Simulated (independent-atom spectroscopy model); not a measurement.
Simulated ion backscattering from a thin film (Rutherford cross sections with L'Ecuyer screening, mean atomic weights, no energy loss or resonances); ideal resolution, and atoms about as light as the ion give no peak. Conditions: 2 MeV ⁴He ions, scattering angle 170°.

Q: Which composition gives this spectrum?

```
energy (keV)  relative intensity
        1215                12.3
        1330                 4.4
        1557                10.3
        1808               100.0
```

In this model the signal per atom, relative to the largest, is 0.0613 for the peak at 1215, 0.0873 for the peak at 1330, 0.206 for the peak at 1557, 1.00 for the peak at 1808.

A. K₂Gd₄CuS₄
B. K₂Gd₄Cu₂S₅
C. KGd₂CuS₄
D. K₂Gd₄CuS₂

A: C. Assignments: 1215 S, 1330 K, 1557 Cu, 1808 Gd. Intensity over signal per atom gives S 12.3/0.0613 ≈ 200, K 4.4/0.0873 ≈ 50, Cu 10.3/0.206 ≈ 50, Gd 100.0/1.00 ≈ 100, in the ratio 4 : 1 : 1 : 2.
